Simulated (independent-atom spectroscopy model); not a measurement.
Dy₄MgCo: electron backscattering and penetration

Material: Dy₄MgCo, density 7.953 g/cm³ (from a DFT-relaxed cell). Monte Carlo simulation with 6000 electron tracks, free-atom Dirac elastic cross sections and the Joy-Luo stopping power; no straggling, secondaries or channelling.

Beam tilt 0° from the normal.

```
beam (keV)  backscatter coefficient  mean exit energy / beam energy  depth holding 99 % of tracks (nm)  median deposition depth (nm)  radius holding 90 % of exits (nm)
         5                     0.41                            0.74                                150                            44                                 70
        25                     0.44                            0.75                               1800                           510                                960
        50                     0.45                            0.76                               5300                          1500                               2800
```

Run: 2.0 s of CPU time on 1 thread of Intel(R) Xeon(R) Processor @ 2.60GHz (shared host), peak memory 0.87 GiB.
